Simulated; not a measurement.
Data:

BaGaHO₂:
Space group P4/mmm (No. 123); a = 3.9758 Å, b = 3.9758 Å, c = 3.8471 Å, α = 90.00°, β = 90.00°, γ = 90.00°

| atom | site | symmetry | x | y | z |
|---|---|---|---|---|---|
| Ba | 1d | 4/mmm | 0.5000 | 0.5000 | 0.5000 |
| Ga | 1a | 4/mmm | 0.0000 | 0.0000 | 0.0000 |
| O | 2f | mmm. | 0.0000 | 0.5000 | 0.0000 |
| H | 1b | 4/mmm | 0.0000 | 0.0000 | 0.5000 |

This is the PBEsol-relaxed structure.

Q: All from DFT-PBEsol with PAW potentials, unless another level is named. Estimate the Born charges (a third of the trace).

A: Ba +2.77, Ga +3.66, O -2.61, H -1.21 e.

Q: What about the electronic dielectric constant ε∞ (DFPT)?

A: 5.66 (xx = yy), 7.93 (zz).

The start of the workflow was typed in or built on a structure type; neither database checked (COD, Materials Project) lists it. Its standing as an ambient phase is unchecked. The PBEsol relaxation kept the symmetry of its start; phonons show weakly imaginary modes. Spin–orbit coupling is left out wherever it is not named.

Potentials: the earlier of the program's two PAW sets. The files were generated under PBE; for other functionals the program regenerates the frozen cores, and for LDA and PBEsol the local potential too.
